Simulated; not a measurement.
**SCF settings study, CaZr4Al2Si2S4**

System: CaZr4Al2Si2S4, an unrelaxed stack of two materials; the cell holds 13 atoms.

```xyz
13
Lattice="3.8481 0.0178 -0.0762 0.0333 7.3009 0.1307 -0.2109 0.1931 10.8567" Properties=species:S:1:pos:R:3 pbc="T T T"
Zr    0.9149    2.5652    2.0921
Zr    0.8632    0.7939    4.9381
Zr    2.7811    6.8212    2.4898
Zr    2.8105    5.1117    5.4434
S     0.9280    7.0107    0.6591
S     0.8757    5.2835    3.5602
S     2.8044    4.0839    0.9556
S     2.7614    2.3490    3.8382
Ca    2.7079    2.0306    8.3053
Al    0.8890    6.5068    7.0699
Al    0.8657    4.7605    9.6707
Si    0.7642    3.9200    7.1289
Si    0.7671    7.3101    9.7410
```

Site labels below count the atoms in this order, from 1.

Theory: development build ahead of 0.2.0, DFT, r2SCAN, PAW, plane waves, scalar-relativistic.

| Setting | Value |
| --- | --- |
| Plane-wave cutoff | 500 eV |
| k-point mesh | 4×2×2 (Γ-centred) |
| Occupations | Fermi–Dirac smearing, 0.03 eV |
| Spin | off |

The starting density is a sum of atomic densities corrected by a trained network, so it is already close to self-consistency.

Launched as:
```sh
dft run input.yaml --threads 2 --pin off --max-ram 5120MiB --backend cpu --events-out ev --progress --plain --runs-dir out
```

Machine: 2 threads of Intel(R) Xeon(R) 6975P-C (Granite Rapids), with other jobs on the host.

Each row changes the named settings. The search for lower states is off throughout, and rows that name a mixer don't switch to direct minimisation unless they say so. “A, then B” is a new run with the settings A changed by B. Counts include iterations that the program adds to test a close or to solve more bands, and some failed runs stop two short of their limit.

| settings | iteration limit | outcome | wall time (s) | result against the default run |
| --- | --- | --- | --- | --- |
| default SCF settings | default | converged in 11 iterations | 17 | reference |
| linear mixing, β 0.05, no preconditioner | 60 | not converged after 60 iterations | 60 | slow |
| linear mixing, β 0.05, no preconditioner, then β raised to 0.5 | 60 | cut off at the time limit after 60 iterations | 530 | cycles |
| linear mixing, β 0.05, no preconditioner, then Kerker preconditioner added | 60 | not converged after 60 iterations | 60 | slow |
| linear mixing, β 0.05, no preconditioner, then a switch to direct minimisation allowed after 20 iterations, with a limit of 60 | 60 | converged in 27 iterations | 73 | the same free energy |
| linear mixing, β 0.05, no preconditioner, then mixing history raised to 8 | 60 | converged in 22 iterations | 28 | the same free energy |
| 0 bands beyond the filled ones | 60 | input refused | 0.14 | inconsistent input (scf.n_extra_bands, scf.occupations.method): n_bands = 48 leaves no empty band above the 48 bands per channel that the deck's 96 electrons occupy, [...] |
| 0 bands beyond the filled ones, then 12 bands beyond the filled ones | 60 | converged in 11 iterations | 17 | the same free energy |
| Broyden, β 0.7, preconditioner Kerker | 60 | converged in 11 iterations | 16 | the same free energy |
| Methfessel–Paxton smearing, width 0.15 eV | 60 | converged in 11 iterations | 14 | free energy shifted by +0.9 meV/atom, zero-width estimate shifted by -0.3 meV/atom, forces change by up to 0.023 eV/Å |
| fixed occupations | 60 | converged in 12 iterations | 20 | free energy shifted by +8.8 meV/atom, zero-width estimate shifted by +7.5 meV/atom, but the bands overlap, so whole fillings don't suit this cell, forces change by up to 0.173 eV/Å |
| iteration limit 5 | 5 | not converged after 5 iterations | 11 | cut off early |
| iteration limit 5, then iteration limit raised to 200 | 200 | converged in 11 iterations | 18 | the same free energy |
| Fermi–Dirac width 0.01 eV, no switch to direct minimisation | 60 | converged in 11 iterations | 18 | free energy shifted by +1.3 meV/atom, zero-width estimate shifted by +0.2 meV/atom, forces change by up to 0.046 eV/Å |
| linear mixing, β 0.7, no preconditioner | 60 | cut off at the time limit after 59 iterations | 530 | cycles |
| k-point mesh 2x1x1 | 60 | converged in 12 iterations | 10 | free energy shifted by +4.9 meV/atom, forces change by up to 0.763 eV/Å, pressure -2.5 GPa against -3.2 |
| one k-point (Gamma), no switch to direct minimisation | 60 | converged in 14 iterations | 11 | free energy shifted by +392 meV/atom, forces change by up to 2.929 eV/Å, pressure 0.2 GPa against -3.2 |

With the default settings (MSR1 mixing, preconditioner Kerker) the run converges, with no gap on the k-mesh. At the default threshold and band count the same state takes 11 iterations at best (“default SCF settings”) and 27 at worst (“linear mixing, β 0.05, no preconditioner, then a switch to direct minimisation allowed after 20 iterations, with a limit of 60”). 6 of 17 runs gave no result.
